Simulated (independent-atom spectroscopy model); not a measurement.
Calculated: angle-resolved photoelectron peak ratio of a uniform film on a substrate, with effective attenuation lengths from TPP-2M inelastic mean free paths (nominal band gaps) corrected for elastic scattering by the single-scattering albedo, Dirac-Hartree-Slater cross sections, magic-angle geometry in the dipole approximation. Angles are from the surface normal. Film Pt (20.38 g/cm³) on Al₂O₃ (3.95 g/cm³), photon energy 1486.7 eV, peaks Pt 4d5/2 (film) and O 1s (substrate).

Attenuation lengths: 1.03 nm for the film peak in the film, 0.884 nm for the substrate peak in the film and 2.06 nm in the substrate.

Problem. The model is R = R∞·[1 − exp(−d/(L_f cos θ))]/exp(−d/(L_s cos θ)), with L_f and L_s the lengths of the film and substrate peaks in the film, and R∞ = 1.754 the ratio of the two bulk signals. How thick is the film?

```
emission angle (°)  film/substrate ratio
                 0                  1.67
                10                  1.71
                20                  1.83
                30                  2.07
                40                  2.51
                45                  2.86
                50                  3.35
                55                  4.10
```

Solution. d = 0.64 nm. At normal emission 1 − exp(−d/L_f) = 0.463 and exp(−d/L_s) = 0.485, which gives R ≈ 1.67.
